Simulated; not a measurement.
**Stress against strain in TiGa3**

```
CELL_PARAMETERS angstrom
-1.89450 1.89450 4.36700
1.89450 -1.89450 4.36700
1.89450 1.89450 -4.36700
ATOMIC_POSITIONS crystal
Ti 0.00000 0.00000 0.00000
Ga 0.50000 0.50000 0.00000
Ga 0.75000 0.25000 0.50000
Ga 0.25000 0.75000 0.50000
```

Atoms are numbered in the order listed.

The cell comes from COD entry 1522707, which wasn't checked; take it as a given geometry.

Spin polarisation is left out, and whether a magnetic state lies lower isn't shown here.

The calculation used an electronic-structure code, DFT, PBEsol, all-electron LAPW, scalar-relativistic.

Numerical set-up: a Γ-centred 14×14×14 k mesh, Fermi–Dirac smearing of 0.05 eV, basis error target 0.5 meV/atom, no spin polarisation.

The strain is applied along the Cartesian axes of the cell as listed (the other components stay zero). Fractional coordinates are held (clamped ions).

σ is the change of stress from the unstrained cell, whose pressure is -3.13 GPa (positive in compression); in σ tension is positive, so slopes are stress–strain coefficients at that pressure. In a metal the k mesh adds noise.

Only quantities that a quadratic follows smoothly over the whole series are listed; rougher ones are left out.

```csv
εzz,σzz (GPa),σxx (GPa)
-0.0200,-4.09,-0.96
-0.0100,-1.98,-0.46
0.0000,0.00,0.00
0.0200,3.58,0.77
```

(1) Fit the series and read off the stiffness at zero strain.

(2) One run, at εzz = 0.0100, is withheld. Predict its row.

Answers

(1) Least-squares fits y = p0 + p1 x + p2 x² to the rows give σzz (GPa): p1 = 192, p2 = -640; σxx (GPa): p1 = 43.3, p2 = -230. So C33 = 192 GPa and C13 = 43 GPa, for these axes.

(2) The fits give 1.85, 0.41; the run gave 1.85, 0.41.

Cost: 5 timed runs behind this (inputs of 4 atoms) needed 58 to 69 s of wall time each (median 60 s), on one thread of AMD EPYC 9R45 (Zen 5). Launch command: `dft run input.yaml --threads 1 --pin off --max-ram 4096MiB --backend cpu --events-out ev --progress --plain --runs-dir out`. The hosts were shared, and the program was a development build.
